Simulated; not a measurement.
NiO (CsCl type, space group No. 221) at seven volumes, the unnamed program at the PBEsol level (PAW), scaled uniformly. One row is withheld.

```
V (Å³/atom)  P (GPa)
-----------  -------
7.576              ?
7.826          15.93
8.076           7.30
8.326           0.00
8.575          -6.17
8.825         -11.40
9.075         -15.81
```

### Question
Fit the shown pressures and predict the withheld one.

### Answer
Third-order Birch–Murnaghan: P = (3/2)B₀(x^(7/2) − x^(5/2))[1 + (3/4)(B′ − 4)(x − 1)] with x = (V₀/V)^(2/3). Least squares on the six rows gives V₀ = 8.326 Å³/atom, B₀ = 223.4 GPa, B′ = 4.57. At V = 7.576, x = 1.0650 and P = 26.18 GPa. The run itself gave 26.14 GPa.

Space group Pm-3m (CsCl type). A made-up cell: these elements were put on the sites of a structure type; neither database checked (COD, Materials Project) lists it. It is not the phase usual at ambient conditions (space group No. 225). Symmetry was held in the PBEsol relaxation, as lowered by the spin order. At this level the phase is mechanically unstable. The final state is antiferromagnetic, chosen from 3 collinear starts compared on coarse meshes (ties went to the first, and starts can fall back to one state), not a proven ground state. No Hubbard U is applied.

Potentials: the earlier of the program's two PAW sets. The files were generated under PBE; for other functionals the program regenerates the frozen cores, and for LDA and PBEsol the local potential too.
